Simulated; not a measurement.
Data:

LuIn3:
```yaml
crystal:
  lattice:
    - [4.52056, 0.00000, 0.00000]
    - [0.00000, 4.52056, 0.00000]
    - [0.00000, 0.00000, 4.52056]
  atoms:
    - { symbol: Lu, position: [0.00000, 0.00000, 0.00000] }
    - { symbol: In, position: [0.00000, 0.50000, 0.50000] }
    - { symbol: In, position: [0.50000, 0.00000, 0.50000] }
    - { symbol: In, position: [0.50000, 0.50000, 0.00000] }
```

This is the PBEsol-relaxed structure.

Task: All from DFT-PBEsol with PAW potentials, unless another level is named. Estimate the density of states at the Fermi level.

Result: 0.53 states/eV per atom (mean over ±0.08 eV).

Task: Predict the formation energy from the elements (no fitted shifts).

Result: -0.38 eV/atom.

Task: Give the gap with spin–orbit coupling.

Result: none (metallic).

Space group Pm-3m (Cu3Au type). The workflow started from an entry of the Crystallography Open Database (COD). Its standing as an ambient phase is unchecked. The PBEsol relaxation kept the symmetry of its start; of distortions, only those at the zone centre were tested. The references are the lowest solids computed at this level, not always the standard phases. Scalar-relativistic: spin–orbit coupling is off unless named, which matters more the heavier the elements.

Potentials: the later of the program's two PAW sets.
